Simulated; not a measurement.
CdO in space group Pm-3n (No. 223; Cd on 6c, O on 6d) under volume change, plane-wave PAW PBE, scaled uniformly.

```tsv
V (Å³/atom)	E − E(relaxed) (meV/atom)	P (GPa)	gap on the k-mesh (eV)
18.858	…	…	…
19.479	19.6	5.35	0.31
20.101	4.6	2.45	0.31
20.723	0.0	0.00	0.31
21.345	…	…	…
21.966	15.6	-3.80	0.30
22.588	33.3	-5.27	0.28
```

**Question.** Fill in the missing entries.

**Answer.** 
- 21.345, E − E(relaxed) (meV/atom): 4.1
- 21.345, P (GPa): -2.06
- 21.345, gap on the k-mesh (eV): 0.31
- 18.858, E − E(relaxed) (meV/atom): 46.9
- 18.858, P (GPa): 8.79
- 18.858, gap on the k-mesh (eV): 0.30

**Question.** What does a third-order Birch–Murnaghan fit give for V₀, B₀ and B′?

**Answer.** V₀ = 20.72 Å³/atom, B₀ = 74.7 GPa, B′ = 4.6.

The start of the workflow was typed in or built on a structure type; neither database checked (COD, Materials Project) lists it. It is not the phase usual at ambient conditions (space group No. 225). Symmetry was held in the PBE relaxation; its stability against distortions is not shown here. The volume moved by 22 % from the start of the relaxation. Scalar-relativistic: spin–orbit coupling is off unless named, which matters more the heavier the elements.

Potentials: the earlier of the program's two PAW sets.
